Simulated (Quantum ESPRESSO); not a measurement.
```
NaH3NO3P
1.0
    5.80626     0.00000     0.00000
   -2.90313     5.02837     0.00000
    0.00000     0.00000     6.14105
Na H P N O
2 6 2 2 6
Direct
  0.00000   0.00000   0.99931
  0.00000   0.00000   0.49931
  0.49177   0.64678   0.66247
  0.84499   0.49177   0.16247
  0.35322   0.84499   0.66247
  0.50823   0.35322   0.16247
  0.15501   0.50823   0.66247
  0.64678   0.15501   0.16247
  0.33333   0.66667   0.30765
  0.66667   0.33333   0.80765
  0.33333   0.66667   0.60177
  0.66667   0.33333   0.10177
  0.14796   0.77314   0.24999
  0.37482   0.14796   0.74999
  0.22686   0.37482   0.24999
  0.85204   0.22686   0.74999
  0.62518   0.85204   0.24999
  0.77314   0.62518   0.74999
```
The cell comes from the Materials Project (a computed structure). It is NaPH3NO3 in P6₃; whether this form has been observed was not checked. Stability against distortions was not tested. Forces on the atoms reach 0.14 eV/Å at this level.

A lattice sum over point charges, one formal value an element (Na +1, P +5, H +1, N -3, O -2), with no Sternheimer factor, costs far less than a self-consistent run. Taken along the main axis of each site's self-consistent tensor, it gives:

```tsv
site	V along that axis, point charges (a.u.)
H (atoms 3, 4, 5, 6, 7, 8)	-0.738
P (atoms 9, 10)	0.092
O (atoms 13, 14, 15, 16, 17, 18)	0.355
```

**Question.** How do the values of a PBE PAW density (pw.x of a modified build of Quantum ESPRESSO, JTH datasets) with the all-electron reconstruction of Petrilli and co-workers compare?

**Answer.** 
```
site  Vzz, PAW (a.u.)  PAW over point charges
----  ---------------  ----------------------
H               0.236                    -0.3
P               0.714                     7.8
O               0.838                     2.4
```
Along that axis the sign differs on H.  Cores are frozen. Against all-electron runs on small test molecules, this scheme's |Vzz| missed by −3 to +1 % on H, −2 to +6 % on O. P had no test against all-electron runs.
